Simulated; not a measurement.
# Settings compared: Cd₄BiAs₃

The command:

```bash
dft run input.yaml --threads 1 --pin off --max-ram 2560MiB --backend cpu --events-out ev --progress --plain --runs-dir out
```

input.yaml:

```yaml
crystal:
  lattice:
    - [4.325516, 0.0, 0.0]
    - [-2.162758, 3.74601, 0.0]
    - [-2.162758, 1.24867, 11.903415]
  atoms:
    - { symbol: Bi, position: [0.5, 0.5, 0.5] }
    - { symbol: Cd, position: [0.08647, 0.91353, 0.25941] }
    - { symbol: Cd, position: [0.91353, 0.08647, 0.74059] }
    - { symbol: Cd, position: [0.30242, 0.69758, 0.90726] }
    - { symbol: Cd, position: [0.69758, 0.30242, 0.09274] }
    - { symbol: As, position: [0.231, 0.769, 0.693] }
    - { symbol: As, position: [0.769, 0.231, 0.307] }
    - { symbol: As, position: [0.0, 0.0, 0.0] }
  symmetry: { tolerance: 0.0003 }
kpoints:
  mp_grid: { grid: [5, 5, 5], shift: [0, 0, 0] }
magnetization:
  spin_polarized: false
scf:
  occupations: { method: fermi_dirac, width: 0.0529 }
hamiltonian:
  pseudopotentials: { kind: paw }
  xc: pbesol
basis:
  ecutwfc: 420
output:
  forces: true
  stress: true
  eigenvalues: true
```

Origin of the cell: a known structure type with other elements, at an estimated volume, so it need not be a known compound.

Output of this run (shortened):

```
SCF iter   1: F=—  HF=-59416.019619 eV  Δρ=5.30e-3  dr2=1.66e-1  defer=24
SCF iter   2: F=—  HF=-59416.009872 eV  Δρ=5.04e-3  dr2=4.11e-2  defer=91
SCF iter   3: F=—  HF=-59415.998142 eV  Δρ=1.89e-3  dr2=1.15e-2  defer=91
SCF iter   4: F=—  HF=-59415.996231 eV  Δρ=6.63e-4  dr2=2.39e-3  defer=91
SCF iter   5: F=—  HF=-59415.995872 eV  Δρ=1.63e-4  dr2=2.08e-4  defer=91
SCF iter   6: F=—  HF=-59415.995846 eV  Δρ=3.61e-5  dr2=6.32e-6  defer=91
SCF iter   7: F=—  HF=-59415.995542 eV  Δρ=1.21e-5  dr2=5.03e-7  defer=91
SCF iter   8: F=-59415.995541 eV  HF=-59415.995542 eV  Δρ=4.64e-6  dr2=6.85e-8
SCF 1 converged in 8 iterations: F = -59415.995541 eV  dr2 = 6.85e-8
SCF converged after 8 iterations
Free energy (F): -59415.995541 eV
Harris-Foulkes:  -59415.995542 eV  (|F-HF|=4.79e-8)
Internal energy: -59415.955934 eV  (E = F + TS)
E sigma→0 (E₀):  -59415.975738 eV
Entropy (-TS):   -0.039607 eV (-4.951 meV/atom)
Fermi energy:    11.520921 eV
--- Per-component energies (eV) ---
  E_band       = -2547.300079
  E_kinetic    = 2636.308081
  E_local      = -22874.652755  (includes V_loc(G=0)·N_el)
  E_nonlocal   = -1299.582766
  E_hartree    = 11003.569528
  E_xc         = -1091.486570
  E_vxc        = -1270.356426  (∫ρ·V_xc dr)
  E_paw        = -31939.819038  (= ΣΔE_a)
  E_vpaw       = -1746.160533  (= ΣTr[D̂ρ^β])
  E_aug_tail   = -0.000394  (compensation charges beyond the density's cutoff)
  E_ewald      = -15854.648897
  E_core_change = 4.356877  (= ΣΔE_core)
  E_smearing   = -0.039607  (= −TS)
  Σ components = -59415.995541   (vs F -59415.995541, Δ=0.00e0)
--- Forces (eV/Å), atoms counted from 1 ---
  atom   1  Bi     0.000000     0.000000     0.000000
  atom   2  Cd    -0.000000     0.000000    -0.168887
  atom   3  Cd     0.000000    -0.000000     0.168887
  atom   4  Cd     0.000000     0.000000     0.554727
  atom   5  Cd    -0.000000    -0.000000    -0.554727
  atom   6  As     0.000000    -0.000000    -1.825848
  atom   7  As     0.000000     0.000000     1.825848
  atom   8  As    -0.000000    -0.000000     0.000000
  max |Σ_I F_I| component: 4.44e-16 eV/Å
--- Stress (GPa, compression-positive) ---
        4.204299       0.000000       0.000000
        0.000000       4.204299       0.000000
        0.000000       0.000000       4.085204
  P = ⅓ Tr σ = 4.1646 GPa (41.646 kbar)
```

The same input was run again with these changes:

1. `kpoints.mp_grid.grid` [5, 5, 5] → [2, 2, 2]
2. `basis.ecutwfc` 420 → "450 eV"; `scf.mixing.preconditioner` default → ldos
3. `scf.mixing.algorithm` default → anderson; `scf.mixing.beta` default → 0.5
4. `kpoints.mp_grid.grid` [5, 5, 5] → [5, 4, 6]; `scf.max_iter` default → 60

```tsv
run	end	SCF iterations	P (GPa)	max force component (eV/Å)	moment (μB)	ΔE(σ→0) (meV/atom)
base	converged	8	4.16	1.826	–	0
1	converged	10	6.68	2.049	–	330.17
2	converged	8	4.16	1.826	–	-0.52
3	converged	8	4.16	1.826	–	0.00
4	converged	8	4.23	1.833	–	7.59
```

Energies are compared only where functional, datasets, charge and starting cell are the same.

Not properties of the system: run 1 (too coarse or loose: `kpoints.mp_grid.grid` = [2, 2, 2]), run 4 (a mesh that breaks the symmetry).

Caveats of the base run: no spin-orbit coupling, though heavy elements are present; the k mesh is coarse if the cell is a metal.

Run 4: the k mesh keeps only part of the crystal's symmetry.

Time of the base run: 8 s of wall time on 1 CPU thread(s) of a shared host, from the program's own first density.
